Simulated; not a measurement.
InGa2N3, ordered on the zincblende lattice (Imm2) with 6 atoms a cell, relaxed with r2SCAN, was run in a plane-wave code under altered settings. All numbers are computed, without spin polarisation but where a row says otherwise.

```yaml
crystal:
  lattice:
    - [-1.64019, 4.94653, 2.33784]
    - [1.64019, -4.94653, 2.33784]
    - [1.64019, 4.94653, -2.33784]
  atoms:
    - { symbol: Ga, position: [0.67044, 0.00092, 0.66953] }
    - { symbol: N, position: [0.44684, 0.26799, 0.17884] }
    - { symbol: Ga, position: [0.33139, 0.00092, 0.33047] }
    - { symbol: N, position: [0.08915, 0.26799, 0.82116] }
    - { symbol: In, position: [0.00199, 0.00199, 0.00000] }
    - { symbol: N, position: [0.71019, 0.21019, 0.50000] }
```

The base run's other keys:
```yaml
kpoints:
  mp_grid: { grid: [6, 6, 6] }
hamiltonian:
  xc: pbe
scf:
  occupations: { method: fixed }
  n_extra_bands: 5
```

It takes 6 iterations with 1527 plane waves at 420 eV and 46 k points, and leaves a mean stress of +5.31 GPa. The gap over this mesh is 0.721 eV. It ran on 4 threads of Arm Neoverse N1, with other jobs on the host.

Outcomes, with energy and stress as changes against the base:
```tsv
setting	outcome	ΔF (meV/atom)	Δ mean stress (GPa)	gap on the mesh (eV)	iterations	wall time
basis.ecutwfc: 200	converged, warned	+5794	+11.77	0.217	9	2.3 s
scf.n_extra_bands: 24	converged	0.0	0.00	0.721	7	7.6 s
scf.occupations: methfessel_paxton 0.2	converged	0.0	0.00	0.721	6	4.7 s
accuracy: low	converged	0.0	0.00	0.721	6	5.3 s
kpoints.mp_grid.grid: [8, 8, 1]	converged, warned	-17.9	-0.56	0.738	8	4.5 s
scf.convergence.dr2_threshold: 0.0001	converged, warned	0.0	0.0	0.721	6	5.1 s
basis.ecutwfc: 300	converged, warned	+176	-0.22	0.688	7	3.3 s
scf.convergence.dr2_threshold: 1e-12	converged	0.0	0.00	0.721	12	7.5 s
scf.mixing.preconditioner: kerker	converged	0.0	0.00	0.721	8	5.6 s
scf.mixing.preconditioner: none	converged	0.0	0.00	0.721	7	5 s
kpoints.mp_grid.shift: [0.5, 0.5, 0.5]	converged	-0.1	+0.01	1.059	6	4.9 s
scf.max_iter: 2	not converged	–	–	–	2	3.8 s
kpoints.mp_grid.grid: [2, 4, 6]	converged, warned	+3.7	-0.09	0.720	6	3.2 s
```
A dash marks a value that wasn't obtained or can't be compared. Stress is positive in compression. Its mean hides that meshes of lower symmetry stress the axes unequally. The base took 5.3 s.

- basis.ecutwfc: 200. 509 plane waves in place of 1527. The free energy moves by +5794 meV an atom, the mean stress by +11.77 GPa and the gap on the mesh by -0.504 eV (to 0.217). The basis is too small: these are errors of the cutoff. Warned: cutoff below recommended.
- kpoints.mp_grid.grid: [8, 8, 1]. The free energy moves by -17.9 meV an atom, the mean stress by -0.56 GPa (single components by up to 3.6) and the gap on the mesh by +0.017 eV (to 0.738). The mesh breaks the crystal's symmetry, so the stress, and any force that symmetry no longer fixes, lose it too. The mesh is too coarse. Warned: symmetry narrowed by mesh.
- scf.convergence.dr2_threshold: 0.0001. It converges in 6 iterations, as the base does. Even so loose a threshold leaves the results unchanged here, which can't be counted on. Warned: force scf threshold loose, stress scf threshold loose.
- basis.ecutwfc: 300. 875 plane waves in place of 1527. The free energy moves by +176 meV an atom, the mean stress by -0.22 GPa and the gap on the mesh by -0.034 eV (to 0.688). The basis is too small: these are errors of the cutoff. Warned: cutoff below recommended.
- kpoints.mp_grid.shift: [0.5, 0.5, 0.5]. The free energy moves by -0.1 meV an atom, the mean stress by +0.01 GPa and the gap on the mesh by +0.338 eV (to 1.059). The gap changes mostly because other points are sampled; a mesh that misses a band edge overestimates it.
- scf.max_iter: 2. The run did not converge. It stopped after 2 iterations; the base needs 6. Nothing that it printed is a property of the solid. Error: did not converge after 2 iterations: dr2 = 3.42e-4 (threshold 1.00e-7), under the density mixer `msr1`, which `scf.mixing.algorithm: auto` chose by the deck's other keys (type `scf.mixing.algorithm: msr1` to keep it) […]
- kpoints.mp_grid.grid: [2, 4, 6]. The free energy moves by +3.7 meV an atom, the mean stress by -0.09 GPa and the gap on the mesh by -0.001 eV (to 0.720). The mesh breaks the crystal's symmetry, so the stress, and any force that symmetry no longer fixes, lose it too. The mesh is too coarse. Warned: symmetry narrowed by mesh.

Within 1 meV an atom, 0.1 GPa and 0.005 eV of the base stay: scf.n_extra_bands: 24; scf.occupations: methfessel_paxton 0.2; accuracy: low; scf.convergence.dr2_threshold: 0.0001; scf.convergence.dr2_threshold: 1e-12; scf.mixing.preconditioner: kerker; scf.mixing.preconditioner: none.

No spin-orbit coupling is included; it can move band edges with weight on the heavy atoms by tenths of an eV.
